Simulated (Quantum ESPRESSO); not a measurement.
# Band energies of KH

```
KH
1.0
    0.00000     2.83625     2.83625
    2.83625     0.00000     2.83625
    2.83625     2.83625     0.00000
H K
1 1
Cartesian
  2.83625   2.83625   2.83625
  0.00000   0.00000   0.00000
```

LDA (Quantum ESPRESSO, PseudoDojo norm-conserving, 74 Ry, scalar-relativistic); path ΓXWKΓLUWLK,UX; energies in eV from the valence-band maximum.

| k (1/Å) | point | band 1 | band 2 | band 3 | band 4 | band 5 | band 6 | band 7 | band 8 |
|---|---|---|---|---|---|---|---|---|---|
| 0.00 | Γ | -28.77 | -12.31 | -12.31 | -12.31 | -2.07 | 7.43 | 7.43 | 7.43 |
| 0.55 |  | -28.75 | -12.48 | -12.37 | -12.37 | -1.11 | 5.44 | 5.99 | 7.89 |
| 1.11 | X | -28.72 | -12.62 | -12.42 | -12.42 | -0.45 | 5.05 | 5.10 | 9.34 |
| 1.66 | W | -28.72 | -12.52 | -12.52 | -12.44 | -0.15 | 5.00 | 5.00 | 6.71 |
| 1.79 |  | -28.72 | -12.54 | -12.51 | -12.43 | -0.17 | 4.91 | 5.00 | 6.93 |
| 2.05 | K | -28.73 | -12.56 | -12.51 | -12.40 | -0.20 | 4.69 | 5.02 | 7.97 |
| 2.37 |  | -28.73 | -12.57 | -12.47 | -12.36 | -0.24 | 4.25 | 5.23 | 7.43 |
| 2.91 |  | -28.76 | -12.39 | -12.33 | -12.31 | -1.67 | 6.52 | 6.68 | 7.69 |
| 3.23 | Γ | -28.77 | -12.31 | -12.31 | -12.31 | -2.07 | 7.43 | 7.43 | 7.43 |
| 3.55 |  | -28.76 | -12.40 | -12.32 | -12.32 | -1.67 | 6.17 | 7.53 | 7.53 |
| 4.08 |  | -28.74 | -12.65 | -12.35 | -12.35 | -0.10 | 3.21 | 6.90 | 6.90 |
| 4.19 | L | -28.74 | -12.66 | -12.35 | -12.35 | 0.00 | 3.07 | 6.87 | 6.87 |
| 4.67 |  | -28.73 | -12.58 | -12.48 | -12.38 | -0.11 | 4.12 | 5.35 | 7.56 |
| 4.87 | U | -28.73 | -12.56 | -12.51 | -12.40 | -0.20 | 4.69 | 5.02 | 7.97 |
| 5.16 |  | -28.72 | -12.54 | -12.51 | -12.43 | -0.16 | 4.94 | 5.00 | 6.83 |
| 5.26 | W | -28.72 | -12.52 | -12.52 | -12.44 | -0.15 | 5.00 | 5.00 | 6.71 |
| 5.65 |  | -28.73 | -12.61 | -12.44 | -12.38 | -0.08 | 3.80 | 5.65 | 7.24 |
| 6.04 | L | -28.74 | -12.66 | -12.35 | -12.35 | 0.00 | 3.07 | 6.87 | 6.87 |
| 6.21 |  | -28.73 | -12.65 | -12.37 | -12.35 | -0.02 | 3.21 | 6.46 | 6.97 |
| 6.63 |  | -28.73 | -12.56 | -12.51 | -12.39 | -0.16 | 4.49 | 5.11 | 7.81 |
| 6.72 | K | -28.73 | -12.56 | -12.51 | -12.40 | -0.20 | 4.69 | 5.02 | 7.97 |
| 6.72 | U | -28.73 | -12.56 | -12.51 | -12.40 | -0.20 | 4.69 | 5.02 | 7.97 |
| 7.11 | X | -28.72 | -12.62 | -12.42 | -12.42 | -0.45 | 5.05 | 5.10 | 9.34 |

The LDA gap is direct, 3.07 eV at L.

Geometry of the Materials Project entry, not relaxed at this level.
